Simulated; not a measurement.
The end point of a relaxation of FeBiO3. Space group R3c (No. 161), AFLOW prototype ABC3_hR10_161_a_a_b (as in LiNbO3). Level of theory: PBEsol (plane waves to 420 eV, PAW, scalar-relativistic).

```xyz
10
Lattice="2.7279 1.5749 4.4604 -2.7279 1.5749 4.4604 0.0000 -3.1499 4.4604" Properties=species:S:1:pos:R:3 pbc="T T T"
Bi     0.0000     0.0000     9.5658
Bi     0.0000     0.0000     2.8752
Fe     0.0000     0.0000    13.2457
Fe     0.0000     0.0000     6.5551
O     -0.3312     1.5194     7.7832
O      1.4814    -0.4728     7.7832
O     -1.1502    -1.0465     7.7832
O      1.2465     1.1021     5.5530
O      0.3312    -1.6305     5.5530
O     -1.5777     0.5284     5.5530
```

| Property | Result |
|---|---|
| Volume per atom | 11.50 Å³ |
| Band gap | zero (metallic) |
| Density of states at the Fermi level | about 0.56 states/eV/atom (0.05 eV Fermi–Dirac broadening, 11×11×11 k-mesh) |
| Magnetic moment | net 0.64 μB/atom, ferromagnetic |
| Shortest distances | Fe–O 1.94 Å; Bi–O 2.37 Å; O–O 2.69 Å; Bi–Fe 3.01 Å |
| k-mesh | 11×11×11 |

Spin state reached: ferromagnetic (net 0.64 μB/atom), from parallel starting moments; other spin orders were not run from this start. The moment on each Fe site is about 2.6 μB, well below that of high-spin Fe³⁺. Real FeBiO3 is an antiferromagnetic insulator with high-spin Fe³⁺, so the volume, distances and metallic state above belong to a different spin state and don't describe the real material. No Hubbard U is applied. The program's look for a lower electronic state was skipped, cut short or left open in this run.

The run could not lower the symmetry of its start; a shaken copy of this end point relaxes with PBEsol to R3 (No. 146), 0.01 eV/atom lower. Its spin state differs too: the two Fe sites carry unequal moments (3.3 and 1.5 μB), so the gain isn't due to the atoms' shifts alone.

The first start was generated by placing the elements on the sites of a structure type. A measured structure of FeBiO3 has the same space group, R3c (No. 161); the sites were not compared with it.
